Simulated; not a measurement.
Values for one crystal, relaxed and computed with PBE (plane waves, PAW); other levels are named.

| Quantity | Value |
|---|---|
| Volume per atom | 36.24 Å³ |
| Band gap | 0.58 eV (direct) |
| Valence-band maximum | at Γ |
| Formation energy from the elements (no fitted shifts) | -0.46 eV/atom |
| Conduction-band minimum | at Γ |

Problem. Which compound is it?
A) CdTe, zinc blende
B) HfS2, CdI2 type
C) La2O3, La2O3 or Ni2Al3 type
D) AgBr, rock salt

Solution. A, CdTe, zinc blende

Space group F-43m (zinc blende). The cell was relaxed with PBE under the symmetry of its start. The references are the lowest solids computed at this level, not always the standard phases. Spin–orbit coupling is left out wherever it is not named.

Potentials: the later of the program's two PAW sets.
